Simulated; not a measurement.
W2NO2:
```xyz
5
Lattice="2.8479 0.0000 0.0000 -1.4239 2.4663 0.0000 0.0000 0.0000 37.0000" Properties=species:S:1:pos:R:3 pbc="T T F"
O      0.0000     0.0000    15.8720
W      1.4239     0.8221    17.0682
N      0.0000     0.0000    18.5000
W      0.0000     1.6442    19.9318
O      0.0000     0.0000    21.1280
```
The layer is periodic in x and y and isolated along z.

Relaxed with r²SCAN+D4. Special points in fractions of this cell's reciprocal vectors: Γ (0.000, 0.000, 0.000); M (0.500, 0.000, 0.000); K (0.333, 0.333, 0.000).

Task: List the band energies nearest the Fermi level at these points for r²SCAN+D4 with spin–orbit coupling in a plane-wave PAW code.

Result: In eV from the Fermi level; about four levels below and three above (degenerate sets whole), none deeper than 8.9 eV; points with the same levels are listed once.

```csv
k,below,above
Γ,-1.36 -1.36 -1.28 -1.28,1.12 1.12 1.16 1.16
M,-3.57 -3.57 -2.35 -2.35,0.63 0.63 1.61 1.61
K,-2.96 -2.96 -2.62 -2.62,0.28 0.28 0.30 0.30
```

Space group P-3m1 (M2XT2 MXene (hcp sites)-type). The layer was typed in or built on a layer type; whether it exists free-standing was not checked. The cell was relaxed with r²SCAN+D4 under the symmetry of its start; its stability against distortions is not shown here. The workflow began spin-polarised and lost its moments. No Hubbard U is applied.

Potentials: the later of the program's two PAW sets.
